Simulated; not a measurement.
NiTe2:
```cif
data_NiTe2
_chemical_formula_sum 'Ni1 Te2'
_space_group_name_H-M_alt 'P 1'
_space_group_IT_number 1
_cell_length_a 3.79516
_cell_length_b 3.79516
_cell_length_c 5.11270
_cell_angle_alpha 90.000
_cell_angle_beta 90.000
_cell_angle_gamma 120.000
loop_
_space_group_symop_operation_xyz
  'x, y, z'
loop_
_atom_site_label
_atom_site_type_symbol
_atom_site_fract_x
_atom_site_fract_y
_atom_site_fract_z
_atom_site_occupancy
Ni1 Ni 0.00000 0.00000 0.00000 1
Te1 Te 0.33333 0.66667 0.25195 1
Te2 Te 0.66667 0.33333 0.74805 1
```

Relaxed with LDA.

Task: Decompose the optical modes at the zone centre into irreducible representations, and say which are infrared and Raman allowed.

Result: Point group -3m: Γ_opt = A1g + A2u + Eg + Eu. Infrared: A2u, Eu. Raman: A1g, Eg.

Task: Assign frequencies (DFPT, DFT-LDA with PAW potentials).

Result: Eg 92, A1g 150, A2u 213, Eu 228 cm⁻¹.

Space group P-3m1 (CdI2 type). The first step of the workflow began from a Materials Project structure, measured or hypothetical; the Crystallography Open Database files this formula in space group No. 164, but the cells were not matched. Its standing as an ambient phase is unchecked. Symmetry was held in the LDA relaxation; of distortions, only those at the zone centre were tested. The run is not spin-polarised. A crystal of weakly bound layers computed without a dispersion correction: the cell and the soft elastic constants depend strongly on that. As this level gives no gap, phonon frequencies hold no LO–TO term and depend on the k-mesh and smearing (Fermi–Dirac, 0.1 eV here). Spin–orbit coupling is left out wherever it is not named.

Potentials: the later of the program's two PAW sets.
